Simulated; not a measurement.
Given:

HgTe:
```yaml
crystal:
  lattice:
    - [4.67509, 0.00000, 0.00000]
    - [-2.33755, 4.04875, 0.00000]
    - [0.00000, 0.00000, 10.38579]
  atoms:
    - { symbol: Hg, position: [0.69113, 0.69113, 0.00000] }
    - { symbol: Hg, position: [0.30887, 0.00000, 0.66667] }
    - { symbol: Hg, position: [0.00000, 0.30887, 0.33333] }
    - { symbol: Te, position: [0.51111, 0.51111, 0.50000] }
    - { symbol: Te, position: [0.48889, 0.00000, 0.16667] }
    - { symbol: Te, position: [0.00000, 0.48889, 0.83333] }
```

This is the r²SCAN-relaxed structure.

All from r²SCAN in a plane-wave PAW code, unless another level is named. Predict the Bader charges.

Hg +0.17, Te -0.17 e.

Space group P3_221. The workflow started from a Materials Project entry (that database holds measured and hypothetical structures alike); the Crystallography Open Database copy checked does not list it. It is not the phase usual at ambient conditions (space group No. 216). The r²SCAN relaxation kept the symmetry of its start; whether a distortion lowers the energy is not shown. Spin–orbit coupling is left out wherever it is not named.

Potentials: the later of the program's two PAW sets.
